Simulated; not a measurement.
# Straining Ti2Zn

Level of theory: DFT PBEsol, scalar-relativistic, plane waves, PAW. Settings: 420 eV cutoff, 12×12×4 k-mesh, Gaussian smearing of 0.10 eV, no spin polarisation.

Reference structure (relaxed):

```
Ti Zn
1.0
     2.96476    0.00000    0.00000
     0.00000    2.96476    0.00000
     0.00000    0.00000   10.70782
Ti Zn
4 2
Direct
  0.50000 0.50000 0.16381
  0.00000 0.00000 0.33619
  0.00000 0.00000 0.66381
  0.50000 0.50000 0.83619
  0.00000 0.00000 0.00000
  0.50000 0.50000 0.50000
```

Deformation: shear that moves c along a by the strain times its height over the a-b plane, the cell held and the atoms relaxed, all within the symmetry that the strain leaves. Energies are extrapolated to zero smearing. Stress is positive in compression, on the Cartesian axes of the cell above.

```json
{"strain (%)": "+0.0", "ΔE (meV/atom)": "0.0", "a (Å)": "2.965", "b (Å)": "2.965", "c (Å)": "10.708", "σxx (GPa)": "0.04", "σyy (GPa)": "0.04", "σzz (GPa)": "-0.04", "σyz (GPa)": "0.00", "σxz (GPa)": "0.00", "σxy (GPa)": "0.00"}
{"strain (%)": "+1.0", "ΔE (meV/atom)": "0.6", "a (Å)": "2.965", "b (Å)": "2.965", "c (Å)": "10.708", "σxx (GPa)": "0.03", "σyy (GPa)": "0.05", "σzz (GPa)": "-0.02", "σyz (GPa)": "0.00", "σxz (GPa)": "-1.20", "σxy (GPa)": "0.00"}
{"strain (%)": "+2.0", "ΔE (meV/atom)": "?", "a (Å)": "2.965", "b (Å)": "2.965", "c (Å)": "10.710", "σxx (GPa)": "?", "σyy (GPa)": "?", "σzz (GPa)": "?", "σyz (GPa)": "?", "σxz (GPa)": "?", "σxy (GPa)": "?"}
```

Task: Fill in the row at +2.0 %.

Result: ΔE 2.4 meV/atom; σxx 0.01 GPa; σyy 0.07 GPa; σzz 0.05 GPa; σyz 0.00 GPa; σxz -2.41 GPa; σxy 0.00 GPa.

Wall-clock times with 6 atoms in the input, where recorded: PBEsol single point, 13 s; PBEsol relaxation (2 runs), 82 to 95 s each. They ran on one thread (processor not recorded). Launch command of the longest: `dft run input.yaml --threads 1 --pin off --max-ram 1331MiB --backend cpu --events-out ev --progress --plain --runs-dir out`. Each time covers all that its run computed. The program was a development build.
